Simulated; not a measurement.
**BaIn2Ir, vacancy hop by nudged elastic band**

The input file (plane waves):

```yaml
crystal:
  lattice:
    - [8.824068, 0.0, 0.0]
    - [2.206017, -5.729275, 0.0]
    - [0.0, 0.0, -8.021881]
  atoms:
    - { symbol: Ba, position: [0.02687339, 0.89471438, 0.75033517] }
    - { symbol: Ba, position: [0.47311282, 0.11465011, 0.2499475] }
    - { symbol: In, position: [0.16875512, 0.32274041, 0.95039984] }
    - { symbol: In, position: [0.33424832, 0.6706511, 0.4465199] }
    - { symbol: In, position: [0.3354414, 0.67626706, 0.05166696] }
    - { symbol: In, position: [0.16615491, 0.33020046, 0.55739486] }
    - { symbol: Ir, position: [0.39079084, 0.43620137, 0.75148147] }
    - { symbol: Ir, position: [0.10759967, 0.55936556, 0.2497922] }
    - { symbol: Ba, position: [0.5301202, 0.8870049, 0.75044067] }
    - { symbol: Ba, position: [0.97532212, 0.10306067, 0.24733457] }
    - { symbol: In, position: [0.66651284, 0.32772137, 0.94542077] }
    - { symbol: In, position: [0.83657261, 0.66780665, 0.04917818] }
    - { symbol: In, position: [0.66589938, 0.33038232, 0.5517592] }
    - { symbol: Ir, position: [0.89256294, 0.43436644, 0.75021717] }
    - { symbol: Ir, position: [0.60729351, 0.55958808, 0.24514521] }
kpoints:
  mp_grid: { grid: [2, 3, 2] }
magnetization:
  spin_polarized: false
scf:
  occupations: { method: cold, width: 0.15 }
hamiltonian:
  pseudopotentials: { kind: paw }
  xc: pbe
basis:
  ecutwfc: 420
neb:
  images: 5
  relax_end_points: true
  climbing: true
  f_tol: 0.05
  max_iterations: 40
  order_check: false
  final_atoms:
    - { symbol: Ba, position: [0.02687339, 0.89471438, 0.75033517] }
    - { symbol: Ba, position: [0.47311282, 0.11465011, 0.2499475] }
    - { symbol: In, position: [0.16875512, 0.32274041, 0.95039984] }
    - { symbol: In, position: [0.33424832, 0.6706511, 0.4465199] }
    - { symbol: In, position: [0.3354414, 0.67626706, 0.05166696] }
    - { symbol: In, position: [-0.16698189, 0.66957578, 0.44796826] }
    - { symbol: Ir, position: [0.39079084, 0.43620137, 0.75148147] }
    - { symbol: Ir, position: [0.10759967, 0.55936556, 0.2497922] }
    - { symbol: Ba, position: [0.5301202, 0.8870049, 0.75044067] }
    - { symbol: Ba, position: [0.97532212, 0.10306067, 0.24733457] }
    - { symbol: In, position: [0.66651284, 0.32772137, 0.94542077] }
    - { symbol: In, position: [0.83657261, 0.66780665, 0.04917818] }
    - { symbol: In, position: [0.66589938, 0.33038232, 0.5517592] }
    - { symbol: Ir, position: [0.89256294, 0.43436644, 0.75021717] }
    - { symbol: Ir, position: [0.60729351, 0.55958808, 0.24514521] }
```

The command:

```bash
dft run input.yaml --threads 4 --pin off --max-ram 8192MiB --backend cpu --events-out ev --progress --plain --runs-dir out
```

Origin of the cell: a database entry, scaled a little.

The cell is 2×1×1 cells of BaIn2Ir with one In taken out; atom 6 (In) hops into the empty site, 3.06 Å away before the end points are relaxed. All atoms were shaken by about 0.02 Å first.

Output (shortened):

```
SCF iter   1: F=—  HF=-110728.646382 eV  Δρ=3.30e-3  dr2=7.03e-2
SCF iter   2: F=—  HF=-110728.643738 eV  S|Δr|=    0.00e0  Δρ=2.15e-3  dr2=3.61e-2
SCF iter   3: F=—  HF=-110728.638647 eV  S|Δr|=    0.00e0  Δρ=8.35e-4  dr2=6.02e-3
[… 2 lines left out …]
SCF iter   6: F=—  HF=-110728.638016 eV  S|Δr|=    0.00e0  Δρ=2.41e-5  dr2=4.90e-6
SCF iter   7: F=—  HF=-110728.638017 eV  S|Δr|=    0.00e0  Δρ=1.11e-5  dr2=1.11e-6
SCF iter   8: F=-110728.638017 eV  HF=-110728.638017 eV  S|Δr|=    0.00e0  Δρ=3.30e-6  dr2=7.54e-8
NEB iter   1: max|band force component| = 2.028e0 eV/Å  barrier→ = 1.0493 eV  barrier← = 1.0492 eV  Δτ_max = 0.2000 Å  (64 SCF iters)
NEB iter   2: max|band force component| = 3.841e-1 eV/Å  barrier→ = 0.5098 eV  barrier← = 0.5097 eV  CI = image 3  Δτ_max = 0.0706 Å  (45 SCF iters)
NEB iter   3: max|band force component| = 1.194e-1 eV/Å  barrier→ = 0.4659 eV  barrier← = 0.4658 eV  CI = image 3  Δτ_max = 0.0214 Å  (40 SCF iters)
NEB iter   4: max|band force component| = 2.382e-2 eV/Å  barrier→ = 0.4601 eV  barrier← = 0.4600 eV  CI = image 3  Δτ_max = 0.0000 Å  (33 SCF iters)
--- NEB band (7 images, 4 band iterations, 182 SCF iterations, 92 more in tests of the images' electronic states and relaxations of end points) ---
  forward barrier  = 0.460122 eV
  backward barrier = 0.459997 eV
  lagrangian_above_aufbau_ev (what the smearing adds, to first order; not taken off the barriers): saddle image +0.016948 eV, end points +0.009166 and +0.009248 eV
  climbing image's point = of an order that was not read
  energies are F+E_penalty+E_count in eV, relative to image 0
  image     s (Å)  Δ vs image 0  max|band force component| (eV/Å)
      0    0.0000      0.000000                                 —
      1    0.5160      0.116764                          2.178e-2
      2    1.0319      0.350278                          2.382e-2
  *   3    1.5478      0.460122                          2.098e-2
      4    2.0637      0.350261                          2.314e-2
      5    2.5795      0.116734                          2.039e-2
      6    3.0954      0.000125                                 —
```

The converged band:

```json
{"image": "0", "path over all atoms (Å)": "0.00", "ΔF (eV)": "0.000", "In x": "2.09", "y": "-1.93", "z (Å)": "-4.39"}
{"image": "1", "path over all atoms (Å)": "0.52", "ΔF (eV)": "0.117", "In x": "1.82", "y": "-2.23", "z (Å)": "-4.29"}
{"image": "2", "path over all atoms (Å)": "1.03", "ΔF (eV)": "0.350", "In x": "1.47", "y": "-2.54", "z (Å)": "-4.15"}
{"image": "3", "path over all atoms (Å)": "1.55", "ΔF (eV)": "0.460", "In x": "1.11", "y": "-2.86", "z (Å)": "-4.01"}
{"image": "4", "path over all atoms (Å)": "2.06", "ΔF (eV)": "0.350", "In x": "0.74", "y": "-3.18", "z (Å)": "-3.86"}
{"image": "5", "path over all atoms (Å)": "2.58", "ΔF (eV)": "0.117", "In x": "0.39", "y": "-3.48", "z (Å)": "-3.72"}
{"image": "6", "path over all atoms (Å)": "3.10", "ΔF (eV)": "0.000", "In x": "0.12", "y": "-3.79", "z (Å)": "-3.63"}
```

Relaxed start, forces in eV/Å:

```xyz
15
Lattice="8.824 0.000 0.000 2.206 -5.729 0.000 0.000 0.000 -8.022" Properties=species:S:1:pos:R:3:forces:R:3 pbc="T T T" image=0
Ba    2.066   -5.034   -5.977    0.001    0.001    0.000
Ba    4.485   -0.620   -2.079    0.001    0.000    0.000
In    2.269   -1.723   -7.588    0.000   -0.001    0.001
In    4.390   -3.933   -3.609    0.001    0.000   -0.001
In    4.382   -3.953   -0.350    0.000    0.001    0.000
In    2.091   -1.931   -4.386    0.000    0.001    0.000
Ir    4.421   -2.488   -5.979   -0.002   -0.001    0.000
Ir    2.308   -3.155   -1.942    0.000    0.000    0.000
Ba    6.739   -5.112   -6.014   -0.001    0.000   -0.001
Ba    8.778   -0.598   -2.005    0.002   -0.001    0.000
In    6.574   -1.845   -7.571    0.000    0.001    0.000
In    8.844   -3.794   -0.592   -0.001    0.000    0.000
In    6.784   -2.128   -4.395    0.000   -0.001    0.000
Ir    8.845   -2.375   -6.132   -0.002    0.000    0.000
Ir    6.494   -3.219   -1.922    0.001    0.000    0.000
```

Highest image (3), forces in eV/Å:

```xyz
15
Lattice="8.824 0.000 0.000 2.206 -5.729 0.000 0.000 0.000 -8.022" Properties=species:S:1:pos:R:3:forces:R:3 pbc="T T T" image=3
Ba    2.262   -5.171   -6.122    0.010   -0.005   -0.003
Ba    4.307   -0.646   -2.125   -0.021   -0.012   -0.007
In    2.300   -1.828   -7.416   -0.008   -0.003    0.005
In    4.287   -3.813   -3.592    0.010   -0.001    0.010
In    4.534   -3.976   -0.354   -0.001   -0.010   -0.010
In    1.107   -2.859   -4.007    0.000    0.000    0.000
Ir    4.518   -2.559   -5.997   -0.013   -0.002   -0.014
Ir    2.319   -3.251   -1.751    0.017   -0.003    0.002
Ba    6.731   -5.072   -5.889    0.021    0.012    0.008
Ba    8.776   -0.546   -1.891   -0.010    0.005    0.003
In    6.504   -1.741   -7.660    0.001    0.010    0.010
In    8.738   -3.890   -0.597    0.008    0.003   -0.005
In    6.751   -1.905   -4.421   -0.010    0.002   -0.011
Ir    8.719   -2.466   -6.263   -0.017    0.003   -0.002
Ir    6.520   -3.158   -2.017    0.012    0.001    0.014
```

Relaxed end, forces in eV/Å:

```xyz
15
Lattice="8.824 0.000 0.000 2.206 -5.729 0.000 0.000 0.000 -8.022" Properties=species:S:1:pos:R:3:forces:R:3 pbc="T T T" image=6
Ba    2.263   -5.119   -6.006   -0.002    0.001   -0.003
Ba    4.293   -0.606   -2.003    0.008   -0.001    0.004
In    2.193   -1.924   -7.422    0.005    0.001   -0.001
In    4.260   -3.595   -3.617   -0.008    0.006   -0.005
In    4.464   -3.869   -0.442    0.002   -0.005   -0.001
In    0.122   -3.786   -3.628    0.005   -0.002    0.002
Ir    4.543   -2.497   -6.091    0.002   -0.002    0.002
Ir    2.194   -3.343   -1.882   -0.002    0.001   -0.004
Ba    6.554   -5.096   -5.937    0.000   -0.001    0.002
Ba    8.971   -0.683   -2.036    0.001    0.000    0.001
In    6.656   -1.763   -7.665   -0.004   -0.001    0.003
In    8.771   -3.995   -0.425   -0.001   -0.001   -0.004
In    6.647   -1.783   -4.404    0.000   -0.002    0.001
Ir    8.729   -2.561   -6.072   -0.002   -0.002    0.000
Ir    6.620   -3.231   -2.035   -0.003    0.006    0.003
```

Barrier of this path: 0.46 eV forwards, 0.46 eV backwards, after 4 band iterations.

Caveats: no moments, though an odd count or open d shells may carry them; no spin-orbit coupling, though heavy elements are present; the k mesh is coarse if the cell is a metal; a small cell with a neutral vacancy and no spin, whose shape can make like sites unlike; the cell is held at a rescaled volume, and strain moves barriers; the hop was drawn among near neighbours and need not be the easiest path; few images and a loose tolerance, and neither the top nor the ends were tested for their order.

It ran for 8.2 min on 4 threads of Arm Neoverse V1, with other jobs on the host, peak memory 2.8 GiB, from the program's own first density.
